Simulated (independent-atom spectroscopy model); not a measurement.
# Nd₂BiO₂: photoelectron survey

Material: Nd₂BiO₂, density 7.843 g/cm³ (from a DFT-relaxed cell). Simulated survey. Each area is atoms × Dirac-Hartree-Slater cross section × dipole angular factor (unpolarised light) × TPP-2M mean free path, with flat transmission and tabulated elemental binding energies, so there are no chemical shifts. The TPP-2M gap parameter is set to 0, which shortens the paths if the solid is an insulator. At this photon energy non-dipole terms are ignored and TPP-2M is extrapolated. Listed are full shells bound by more than 14 eV, with kinetic energy above 150 eV and area above 1 % of the strongest (a doublet is listed only if both partners pass the cuts on binding and kinetic energy, and then whole if its stronger partner passes 1 %); Auger lines and the 2s levels of N, O and F are left out, and shallow levels are bands in real solids.

Conditions: photon energy 9251.7 eV, 60° between source and analyser.

Peaks as binding energy (eV) (assignment, relative intensity): 21.1 (Nd 5p, 1.9), 23.8 (Bi 5d5/2, 1.3), 26.9 (Bi 5d3/2, 1.1), 37.5 (Nd 5s, 1.1), 92.6 (Bi 5p3/2, 2.9), 119.0 (Bi 5p1/2, 1.7), 120.5 (Nd 4d, 4.6), 157.0 (Bi 4f7/2, 1.2), 159.3 (Bi 5s, 1.7), 162.3 (Bi 4f5/2, 0.96), 224.6 (Nd 4p3/2, 8.2), 243.3 (Nd 4p1/2, 4.8), 319.2 (Nd 4s, 6.0), 440.1 (Bi 4d5/2, 9.7), 464.0 (Bi 4d3/2, 7.6), 532.0 (O 1s, 1.7), 678.8 (Bi 4p3/2, 14.0), 805.2 (Bi 4p1/2, 8.0), 939.0 (Bi 4s, 6.8), 980.4 (Nd 3d5/2, 12.7), 1003.3 (Nd 3d3/2, 9.5), 1297.0 (Nd 3p3/2, 35.1), 1403.0 (Nd 3p1/2, 20.3), 1575.0 (Nd 3s, 22.2), 2580.0 (Bi 3d5/2, 37.4), 2688.0 (Bi 3d3/2, 28.6), 3177.0 (Bi 3p3/2, 43.9), 3696.0 (Bi 3p1/2, 22.7), 3999.0 (Bi 3s, 16.2), 6208.0 (Nd 2p3/2, 100.0), 6722.0 (Nd 2p1/2, 51.2), 7126.0 (Nd 2s, 33.6).

Question: How do the shares of the listed intensity compare with the atomic fractions?

Answer: Nd: 60.0 % of the intensity, 40.0 % of the atoms; Bi: 39.7 % of the intensity, 20.0 % of the atoms; O: 0.3 % of the intensity, 40.0 % of the atoms. Subshell cross sections and mean free paths differ from peak to peak.
